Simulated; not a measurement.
## CmP (zincblende structure)

The computed numbers are results of PBEsol, scalar-relativistic (collinear spin) in a plane-wave PAW code at 420 eV, Γ-centred 8×8×8 mesh, 0.05 eV Gaussian smearing. The datasets are the program's generated set soft_2.

```yaml
crystal:
  lattice:
    - [0.00000, 3.14634, 3.14634]
    - [3.14634, 0.00000, 3.14634]
    - [3.14634, 3.14634, 0.00000]
  atoms:
    - { symbol: Cm, position: [0.00000, 0.00000, 0.00000] }
    - { symbol: P, position: [0.25000, 0.25000, 0.25000] }
```

This is a trial structure: such lanthanide and actinide compounds mostly take the rock-salt structure.

Magnetic state: ferromagnetic, site spin moments Cm 6.58 μB.

Cell and atoms are those of this level's equilibrium.

Path: Γ–X–U | K–Γ–L–W–X, with Γ = (0.000, 0.000, 0.000), X = (-0.500, -0.500, 0.000), U = (-0.375, -0.375, 0.250), K = (-0.375, 0.000, 0.375), L = (0.000, 0.000, 0.500), W = (-0.500, -0.250, 0.250) in reciprocal vectors of the calculation's cell.

Problem. Is it a metal or an insulator, and if it has a gap, where are the band edges on this path?

Solution. An insulator with a gap of 0.81 eV on the path, the valence band topping at W and the conduction band bottoming at Γ; the smallest direct gap is 0.86 eV.

Bands as a text map, energy in eV from the Fermi level (dashes), each leg drawn with the same width, + spin up, o spin down, # both:
```
  3.57 |ooo  +o   ++ oooo o+ooooo  +# ooo ooo +++++++   
  3.21 |oo  +  ooooo#+   #+ +ooooooo  +++#+++#oooooooooo
  2.86 |  #+          +++ o#o     +  +   +#             
  2.50 |++    +    +++  +o+ ++++++  + +++  #+++++++     
  2.14 | + o   ++++     o+   +   +++     +  o      +++++
  1.79 |+ + o  ooooooooo  +++ +++         +  ooooooooooo
  1.43 |ooo#ooooooooooooo#ooooooooooooooooo#oooooooooooo
  1.07 | ooooooooooooooooooooo   ooooooooooo#ooooooooooo
  0.71 |  oo++ ++++ +++++   oo   ooo         +      ++++
  0.36 |oo    +    +          ooo             ++++++    
  0.00 |------------------------------------------------
 -0.36 |      ++++++                          ++++++++++
 -0.71 |     +oooo###++++                   +#oooooo##oo
 -1.07 |    #o     oo###o#+               +#o     +#o   
 -1.43 |  +#          oo# o#+     ++#######     ++o     
 -1.79 |##o              ## o#####oo      o#####oo      
 -2.14 | o#+          +++ +++o   o#+     +++++++++      
 -2.50 |+++#++++++++++++#####++++++###############++++++
 -2.86 |++++#++++++#####++++++++++++++++++++++++++##++++
 -3.21 |  ++ oooooo     +++++      ++    ++++++++   oooo
 -3.57 |    ++++++++++++                         +++++++
 -3.93 |                                                
 -4.29 |                                                
 -4.64 |                                                
 -5.00 |                                                
 -5.36 |                                                
 -5.71 |                                                
 -6.07 |                                                
        Γ      X      UK       Γ       L       W       X
```

Formal charges Cm³⁺, P³⁻ leave Cm³⁺ with an open 5f⁷ shell. A part-filled shell gives a gap only if something splits it: here on each such atom exchange fills one spin channel and leaves the other empty, so the half-filled shell acts almost as a closed one, and the gap is 0.81 eV.

Within 0.6 eV of the edges the projected states are 67 % P 3p at the top of the valence band and 68 % Cm 5f at the bottom of the conduction band. Without a U the empty f levels lie too low, so this edge is partly the functional's doing; with a U it could pass to the Cm d band and the gap widen.

Semilocal functionals without a U place occupied f levels too high and empty ones too low, so gaps that touch them come out too small. No spin–orbit coupling, a notable omission for heavy elements. The run wasn't fully tested for a lower electronic state. Site moments are of spin, integrated over atomic spheres. No antiparallel order was tried.

Timing: the run behind this (2 atoms in its input, 2 SCF iterations) took 11 s of wall time on 4 threads (processor not recorded). The program was a development build.
